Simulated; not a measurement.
## ²⁵Mg NMR of the central transition in Y2MgTiO6

Cell: a Materials Project structure (computed, not necessarily an observed phase).

Space group P2_1/c (No. 14); a = 5.3418, b = 5.6383, c = 9.3619 Å, β = 124.42°.

```
site  Wyckoff  site symmetry       x       y       z
   Y       4e              1  0.7284  0.0659  0.2470
  Mg       2d             -1  0.5000  0.5000  0.0000
  Ti       2a             -1  0.0000  0.5000  0.5000
  O9       4e              1  0.8712  0.4569  0.2573
 O13       4e              1  0.7494  0.7943  0.4364
 O17       4e              1  0.6469  0.3105  0.4453
```

One atom of each set is listed.

Computed with an electronic-structure code: DFT, r2SCAN, plane waves and PAW, scalar-relativistic, 500 eV cutoff, Γ-centred 5×4×3 k-points, Fermi–Dirac smearing 0.02 eV.

²⁵Mg has I = 5/2 and Q = 199.4 mb (Pyykkö 2018); at 14.1 T its Larmor frequency is ν₀ = 36.8 MHz. Only the quadrupole interaction is simulated: positions count from each site's isotropic chemical shift, and J coupling is left out, as are shift anisotropy and dipolar coupling, which fast spinning averages.

Simulated pattern of one Mg site (fast magic-angle spinning, Gaussian broadening 0.01 kHz):

(offset (kHz), height): (-0.6984, 0), (-0.6664, 6), (-0.6345, 15), (-0.6025, 16), (-0.5705, 17), (-0.5385, 18), (-0.5066, 19), (-0.4746, 21), (-0.4426, 23), (-0.4107, 26), (-0.3787, 47), (-0.3467, 83), (-0.3148, 100), (-0.2828, 61), (-0.2508, 48), (-0.2188, 41), (-0.1869, 36), (-0.1549, 33), (-0.1229, 30), (-0.0910, 28), (-0.0590, 26), (-0.0270, 24), (0.0049, 8), (0.0369, 0)

Q: Which |C_Q| and η does the pattern imply?

A: The pattern spans 0.663 kHz before broadening and its centre of gravity is at -0.303 kHz, which fixes P_Q; the places of the horns and steps fix η. That gives P_Q = 1.36 MHz, |C_Q| = 1.18 MHz and η = 0.99. The sign of C_Q can't be read from the pattern.

At this cell the r2SCAN pressure is -6 GPa, so with r2SCAN the cell would shrink if it were relaxed. The entry's cell may itself be off.

A run of the calculation behind this (20 atoms in its input) took 1.9 min (wall time) on one thread of Arm Neoverse V2. Launch command: `dft run input.yaml --threads 1 --pin off --max-ram 2560MiB --backend cpu --events-out ev --progress --plain --runs-dir out`. The host was shared with other jobs. The program was a development build.
